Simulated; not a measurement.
The relaxed structure here is a generated cell of OsC: the first start was made by placing the elements on the sites of a structure type, and the end was not matched to a known phase here, so it may be hypothetical.

One stationary structure of OsC. Space group P6₃mc (No. 186). Level of theory: PBEsol (plane waves to 420 eV, PAW, scalar-relativistic).

Space group P6₃mc (No. 186); a = 2.915 Å, b = 2.915 Å, c = 18.441 Å, α = 90.00°, β = 90.00°, γ = 120.00°

| atom | site | symmetry | x | y | z |
|---|---|---|---|---|---|
| Os | 2a | 3m. | 0.0000 | 0.0000 | 0.0089 |
| Os | 2b | 3m. | 0.3333 | 0.6667 | 0.1762 |
| Os | 2b | 3m. | 0.6667 | 0.3333 | 0.3417 |
| C | 2a | 3m. | 0.0000 | 0.0000 | 0.1173 |
| C | 2b | 3m. | 0.3333 | 0.6667 | 0.2829 |
| C | 2b | 3m. | 0.6667 | 0.3333 | 0.4492 |

```yaml
volume_per_atom: 11.31 Å³
band_gap: zero (metallic)
Density of states at the Fermi level: about 0.45 states/eV/atom (0.05 eV Fermi–Dirac broadening, 15×15×2 k-mesh)
shortest_distances: C–Os 1.97 Å; Os–Os 2.92 Å; C–C 2.92 Å
k-mesh: 15×15×2
```

Band energies at high-symmetry points (eV from the Fermi level; labels of this space group; no spin-orbit coupling), from −5 eV up to 2.5 eV:

```csv
point,energies
Γ,-4.80 -4.80 -4.74 -4.74 -4.63 -4.63 -2.08 -1.73 -1.73 -1.70 -1.70 -1.52 -1.52 -1.25 -1.25 -1.12 -1.12 -0.86 -0.84 -0.79 -0.79 0.92 1.06 1.47
M,-4.93 -4.83 -4.57 -3.81 -3.81 -3.51 -3.00 -2.80 -2.56 -2.18 -1.96 -1.48 0.26 0.26 0.53 0.68 0.70 0.74 0.77 0.78 0.78 1.04 1.26 1.36 2.04
K,-4.52 -4.52 -4.38 -4.00 -3.90 -3.90 -2.99 -2.99 -2.64 -2.37 -2.36 -2.36 -2.00 -2.00 -1.99 -1.46 -1.02 -1.02 1.16 1.16 1.20 1.55 1.71 1.71 2.16 2.16
A,-4.92 -4.92 -4.92 -4.92 -4.67 -4.67 -4.67 -4.67 -1.73 -1.73 -1.72 -1.72 -1.72 -1.72 -1.43 -1.43 -1.43 -1.43 -0.91 -0.91 -0.91 -0.91 0.19 0.19 1.38 1.38
L,-4.89 -4.89 -4.40 -4.40 -3.25 -3.25 -3.18 -3.18 -2.36 -2.36 -1.67 -1.67 0.27 0.27 0.60 0.60 0.73 0.73 0.78 0.78 0.89 0.89 1.33 1.33 2.34 2.34
H,-4.45 -4.45 -4.18 -4.18 -3.95 -3.95 -2.99 -2.99 -2.56 -2.56 -2.42 -2.42 -1.92 -1.92 -1.67 -1.67 -1.04 -1.04 1.34 1.34 1.34 1.34 1.38 1.38 2.37 2.37
```

No spin polarisation in the result.

The run could not lose the symmetry of its start, so the end can be a saddle point.
